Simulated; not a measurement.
Unnamed-code input:

Unnamed-code input:
```yaml
crystal:
  lattice:
    - [2.4663895906, 0.0, 0.0]
    - [-1.2331947953, 2.1359560411, 0.0]
    - [0.0, 0.0, 8.6407043329]
  atoms:
    - { symbol: C, position: [0.0, 0.0, 0.25] }
    - { symbol: C, position: [0.0, 0.0, 0.75] }
    - { symbol: C, position: [0.3333333333, 0.6666666667, 0.25] }
    - { symbol: C, position: [0.6666666667, 0.3333333333, 0.75] }
kpoints:
  mp_grid: { grid: [19, 19, 5] }
  band_path:
    path:
      - [[0.0, 0.0, 0.0], [0.5, 0.0, 0.0], [0.3333333333, 0.3333333333, 0.0], [0.0, 0.0, 0.0], [0.0, 0.0, 0.5], [0.5, 0.0, 0.5], [0.3333333333, 0.3333333333, 0.5], [0.0, 0.0, 0.5]]  # Γ-M-K-Γ-A-L-H-A
      - [[0.5, 0.0, 0.5], [0.5, 0.0, 0.0]]  # L-M
      - [[0.3333333333, 0.3333333333, 0.5], [0.3333333333, 0.3333333333, 0.0]]  # H-K
    npoints: 12
basis: { xc_grid: 2 }
hamiltonian:
  xc: pbe
  pseudopotentials: { paw: { folder: ./paw }, kind: paw }
scf:
  n_extra_bands: 8
  convergence: { dr2_threshold: 0.0000000001 }
  occupations: { method: gaussian, width: 0.05 }
checkpoint: { write: metal.run }
output:
  forces: true
  stress: true
  eigenvalues: true
  cutoff_correction: 700 eV
  dos:
    e_range: [-15.0, 12.0]
    de: 0.05
    nscf_kmesh: { grid: [29, 29, 7] }
    projected: { site_lists: { cell: [C] } }
```

Output (shortened):

```
Pseudopotentials: kind: paw
Pseudopotential: C, paw, valence charge 4
Functional definition: PBE
Crystal: 4 atoms, lattice volume = 45.520 Å³
Basis set: ecut = 420 eV, 839 PW (Γ), exchange–correlation on 36×36×120 points (8 copies of the dense FFT grid, shifted against one another)
Bands: 16, of which v1, the nominal top of the filled ones, is band 8 counted from 1 (7 counted from 0)
Symmetry: 24 space group operations
Space group: P63/mmc (ITA 194), of the structure as read, at distance tolerance 3.6e-5 Å
k-points: 120 of 1805
Initial density: superposition of atomic densities (chi_scale 0.1, normalization cell)
Initial wavefunctions: pseudopotential atomic-orbital guess
Eigensolver: davidson
Functional: x = pbe(κ = 0.804, μ = 0.2195149727645171), c = pbe(β = 0.06672455060314922)
SCF iter   1: F=—  HF=-1006.054356 eV  |F-HF|=—  |Δ(HF+E_count)|=         —  Δρ=1.13e-1  dr2=5.26e0  ethr=3.10e-3  ⟨swp⟩=6.3  Hψ=10294  notcnv=0  defer=9
all-band conjugate gradients solve this SCF's bands
preconditioner: auto → none
SCF iter   2: F=—  HF=-1003.902346 eV  |F-HF|=—  |Δ(HF+E_count)|=    2.15e0  Δρ=4.02e-2  dr2=4.33e-1  ethr=3.10e-3  ⟨swp⟩=3.0  Hψ=5003  notcnv=0  defer=311
SCF iter   3: F=—  HF=-1003.776035 eV  |F-HF|=—  |Δ(HF+E_count)|=   1.26e-1  Δρ=8.10e-3  dr2=9.45e-3  ethr=2.70e-3  ⟨swp⟩=2.9  Hψ=3912  notcnv=0  defer=316
SCF iter   4: F=—  HF=-1003.777805 eV  |F-HF|=—  |Δ(HF+E_count)|=   1.77e-3  Δρ=3.57e-4  dr2=6.59e-5  ethr=5.90e-5  ⟨swp⟩=2.4  Hψ=2859  notcnv=0  defer=317
SCF iter   5: F=—  HF=-1003.777836 eV  |F-HF|=—  |Δ(HF+E_count)|=   3.15e-5  Δρ=2.71e-4  dr2=2.79e-5  ethr=4.12e-7  ⟨swp⟩=2.0  Hψ=2553  notcnv=0  defer=317
SCF iter   6: F=—  HF=-1003.777830 eV  |F-HF|=—  |Δ(HF+E_count)|=   6.50e-6  Δρ=6.10e-5  dr2=6.07e-7  ethr=1.74e-7  ⟨swp⟩=2.7  Hψ=2561  notcnv=0  defer=317
SCF iter   7: F=—  HF=-1003.777831 eV  |F-HF|=—  |Δ(HF+E_count)|=   1.64e-6  Δρ=5.82e-6  dr2=9.55e-9  ethr=3.79e-9  ⟨swp⟩=2.2  Hψ=2548  notcnv=0  defer=317
SCF iter   8: F=-1003.777831 eV  HF=-1003.777831 eV  |F-HF|=1.56e-10  |Δ(HF+E_count)|=   7.96e-9  Δρ=5.66e-7  dr2=7.23e-11  ethr=1.00e-12  ⟨swp⟩=10.2  Hψ=12144  notcnv=0
SCF 1 converged in 8 iterations: F = -1003.777831 eV  dr2 = 7.23e-11
NSCF: frozen V_eff on 111 k-points
NSCF: frozen V_eff on 340 k-points
SCF converged after 8 iterations
Free energy (F): -1003.777831 eV
Harris-Foulkes:  -1003.777831 eV  (|F-HF|=1.56e-10)
Internal energy: -1003.777831 eV  (E = F + TS)
E sigma→0 (E₀):  -1003.777831 eV
Estimated correction to a cutoff of 700 eV: -0.007551 eV
Fermi energy:    4.512058 eV
--- Per-component energies (eV) ---
  E_band       = -74.318312
  E_kinetic    = 353.715199
  E_local      = -899.248113  (includes V_loc(G=0)·N_el)
  E_nonlocal   = 93.709130
  E_hartree    = 319.976671
  E_xc         = -187.697693
  E_vxc        = -231.105467  (∫ρ·V_xc dr)
  E_paw        = -400.374633  (= ΣΔE_a)
  E_vpaw       = -31.342461  (= ΣTr[D̂ρ^β])
  E_aug_tail   = 0.000064  (compensation charges beyond the density's cutoff)
  E_ewald      = -283.858457
  E_smearing   =  0.000000  (= −TS)
  E_closure    = 0.000000  (closes the sum)
  Σ components = -1003.777831   (vs F -1003.777831, Δ=0.00e0)
  [band-id]    e_kinetic+e_local+e_nonlocal+2·e_hartree+e_vxc+e_vpaw+e_augmentation_tail = -74.318304   (vs E_band -74.318312, Δ=7.30e-6)
--- Forces (eV/Å), atoms counted from 1 ---
  atom   1  C      0.00000000     0.00000000     0.00000000
  atom   2  C      0.00000000     0.00000000     0.00000000
  atom   3  C      0.00000000     0.00000000     0.00000000
  atom   4  C      0.00000000     0.00000000     0.00000000
  max |Σ_I F_I| component: 1.48e-16 eV/Å
--- Stress (GPa, compression-positive) ---
        0.017563       0.000000       0.000000
        0.000000       0.017563       0.000000
        0.000000       0.000000       0.025913
  P = ⅓ Tr σ = 0.0203 GPa (0.203 kbar)
  The stress holds the Pulay correction. Without it, at fixed plane waves, as pw.x and ABINIT print it: P = -0.2412 GPa
  The stress includes an estimate of the error left by incomplete SCF convergence (largest component 0.0000 GPa).
--- Band table (eV; the first three rows and the last of 120) ---
  k-point 0: bands = ["-15.0338", "-15.0025", "-3.3314", "-2.8909", "1.4600", "1.4600", "1.4606", "1.4606", "7.5510", "10.7328", "12.8272", "12.8272", "12.8320", "12.8320", "14.6314", "15.8871"]
  k-point 1: bands = ["-15.0309", "-15.0056", "-3.2922", "-2.9363", "1.4600", "1.4600", "1.4604", "1.4604", "7.7583", "10.2067", "12.8277", "12.8277", "12.8314", "12.8314", "15.3410", "15.8887"]
  k-point 2: bands = ["-15.0231", "-15.0134", "-3.1872", "-3.0514", "1.4599", "1.4599", "1.4601", "1.4601", "8.3492", "9.2311", "12.8285", "12.8285", "12.8302", "12.8302", "15.8934", "15.8998"]
  k-point 119: bands = ["-8.5543", "-8.5503", "-7.7337", "-7.7313", "-5.9369", "-5.9358", "3.9588", "4.0101", "4.9957", "5.0315", "14.9607", "14.9865", "17.0910", "17.6700", "17.7425", "17.8734"]
  band table: 16 of 16 bands, residual norms ≤ 1.0e-3 eV
```

Cost: roughly 18 core-seconds on shared cores.

Space group P6_3/mmc (graphite). The cell was relaxed with PBE under the symmetry of its start. The volume lies over 15 % above that of the usual cell of this phase: another minimum, or an error of the functional. A crystal of weakly bound layers computed without a dispersion correction: the cell and the soft elastic constants depend strongly on that.

Potentials: the earlier of the program's two PAW sets.

The unnamed code is a plane-wave DFT program.
